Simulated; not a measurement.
TiPbO$_{3}$ (cubic perovskite)

```
CELL_PARAMETERS angstrom
      3.96644     0.00000     0.00000
      0.00000     3.96644     0.00000
      0.00000     0.00000     3.96644
ATOMIC_POSITIONS crystal
  Pb 0.00000 0.00000 0.00000
  Ti 0.50000 0.50000 0.50000
  O  0.00000 0.50000 0.50000
  O  0.50000 0.50000 0.00000
  O  0.50000 0.00000 0.50000
```

The relaxed cell is deformed in two ways at once: its volume V is scaled, and at that volume it is stretched along z (the c axis of the conventional cell) so that c/a changes. Fractional atomic positions are held.

Computed with PBE (plane waves to 420 eV, PAW, scalar-relativistic). k mesh 8×8×8 (Γ-centred), Fermi-Dirac smearing 0.05 eV. E stands for the smeared free energy. Spin-orbit coupling is left out, though Pb is heavy. This is a high-temperature form of TiPbO3. TiPbO3 is run without spin polarisation. TiPbO3 was relaxed with its symmetry unable to fall.

Changes of ΔE (eV/atom) from the point V/V₀ = 1.000, (c/a)/(c/a)₀ = 1.000 when one coordinate moves alone (two changes are said to add if the coupling is within 5 % of the smaller one, nearly so within 20 %):

| point | change |
|---|---|
| V/V₀ = 1.000, (c/a)/(c/a)₀ = 0.880 | 0.08520 |
| V/V₀ = 1.000, (c/a)/(c/a)₀ = 0.920 | 0.03340 |
| V/V₀ = 1.000, (c/a)/(c/a)₀ = 0.960 | 0.00745 |
| V/V₀ = 0.920, (c/a)/(c/a)₀ = 1.000 | 0.05025 |
| V/V₀ = 0.947, (c/a)/(c/a)₀ = 1.000 | 0.02119 |
| V/V₀ = 0.973, (c/a)/(c/a)₀ = 1.000 | 0.00503 |
| V/V₀ = 1.027, (c/a)/(c/a)₀ = 1.000 | 0.00452 |
| V/V₀ = 1.053, (c/a)/(c/a)₀ = 1.000 | 0.01737 |
| V/V₀ = 1.080, (c/a)/(c/a)₀ = 1.000 | 0.03743 |
| V/V₀ = 1.000, (c/a)/(c/a)₀ = 1.040 | 0.00625 |
| V/V₀ = 1.000, (c/a)/(c/a)₀ = 1.080 | 0.02345 |
| V/V₀ = 1.000, (c/a)/(c/a)₀ = 1.120 | 0.05001 |

**Question.** Do the two effects add at V/V₀ = 0.973, (c/a)/(c/a)₀ = 0.920? Give the computed change.

**Answer.** The sum of the single changes is 0.00503 + (0.03340) = 0.03843; the calculation gives 0.04216, so the coupling contributes 0.00373 (over 20 % of the smaller single change, not additive).

**Question.** What is the change at V/V₀ = 1.053, (c/a)/(c/a)₀ = 0.880, where both move, and how far is it from the sum?

**Answer.** The sum of the single changes is 0.01737 + (0.08520) = 0.10257; the calculation gives 0.08663, so the coupling contributes -0.01594 (over 20 % of the smaller single change, not additive).

**Question.** Do the two effects add at V/V₀ = 0.947, (c/a)/(c/a)₀ = 0.960? Give the computed change.

**Answer.** The sum of the single changes is 0.02119 + (0.00745) = 0.02864; the calculation gives 0.03050, so the coupling contributes 0.00186 (over 20 % of the smaller single change, not additive).

(A scan under strain: stresses follow from slopes of the energy per volume, elastic moduli from its curvatures.)
